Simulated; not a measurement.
Here is the system:

Ca₄Sb₂O:
```
Ca4Sb2O
1.0
   -2.34288     2.34288     8.16186
    2.34288    -2.34288     8.16186
    2.34288     2.34288    -8.16186
Ca Sb O
4 2 1
Direct
  0.66544   0.66544   0.00000
  0.33456   0.33456   0.00000
  0.00000   0.50000   0.50000
  0.50000   0.00000   0.50000
  0.86081   0.86081   0.00000
  0.13919   0.13919   0.00000
  0.50000   0.50000   0.00000
```

This is the HSE06-relaxed structure.

Question: All from the unnamed program at the HSE06 level (PAW), unless another level is named. Predict the band gap.

Answer: 1.57 eV (indirect).

Question: And the smallest direct gap on the standard path?

Answer: 1.87 eV.

Question: Next, the conduction-band minimum?

Answer: at M.

Question: Give the valence-band maximum.

Answer: at Γ.

Space group I4/mmm. The first step of the workflow began from a Materials Project structure, measured or hypothetical; the Crystallography Open Database files this formula in space group No. 139, but the cells were not matched. Its standing as an ambient phase is unchecked. Symmetry was held in the HSE06 relaxation; whether a distortion lowers the energy is not shown. The hybrid was solved on a coarse mesh, the path and, where they were found, the r²SCAN edge points; its band edges are the extreme levels among these. Spin–orbit coupling is left out wherever it is not named.

Potentials: the later of the program's two PAW sets.
